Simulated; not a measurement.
The relaxed structure here is a generated cell of NbN: the first start was made by placing the elements on the sites of a structure type, and the end was not matched to a known phase here, so it may be hypothetical. Known forms of NbN include space group No. 225.

One stationary structure of NbN. Method: PBEsol (plane waves to 420 eV, PAW, scalar-relativistic).

```
CELL_PARAMETERS angstrom
      4.37961     0.00000     0.00000
      0.00000     4.37961     0.00000
      0.00000     0.00000     4.37961
ATOMIC_POSITIONS crystal
  Nb 0.73331 0.73331 0.26669
  Nb 0.26669 0.26669 0.26669
  Nb 0.73331 0.26669 0.73331
  Nb 0.26669 0.73331 0.73331
  N  0.23496 0.23496 0.76504
  N  0.76504 0.76504 0.76504
  N  0.23496 0.76504 0.23496
  N  0.76504 0.23496 0.23496
```

Problem. Determine the symmetry and give the standard cell with its independent sites.

Solution. Space group P-43m (No. 215); a = 4.380 Å, b = 4.380 Å, c = 4.380 Å, α = 90.00°, β = 90.00°, γ = 90.00°

```json
[
 {"atom": "Nb", "site": "4e", "symmetry": ".3m", "x": "0.2667", "y": "0.2667", "z": "0.2667"},
 {"atom": "N", "site": "4e", "symmetry": ".3m", "x": "0.7650", "y": "0.7650", "z": "0.7650"}
]
```

Problem. Give the shortest distances between elements (the closest pairs, up to four, under 3.6 Å).

Solution. N–Nb 2.19 Å; Nb–Nb 2.89 Å; N–N 2.91 Å.

* **Volume per atom**: 10.50 Å³
* **Band gap**: no gap (metallic)
* **Density of states at the Fermi level**: about 0.38 states/eV/atom (0.05 eV Fermi–Dirac broadening, 11×11×11 k-mesh)

No spin polarisation in the result.

It was reached from a disturbed copy of a P2₁3 (No. 198) cell, against which it lies -0.03 eV/atom.
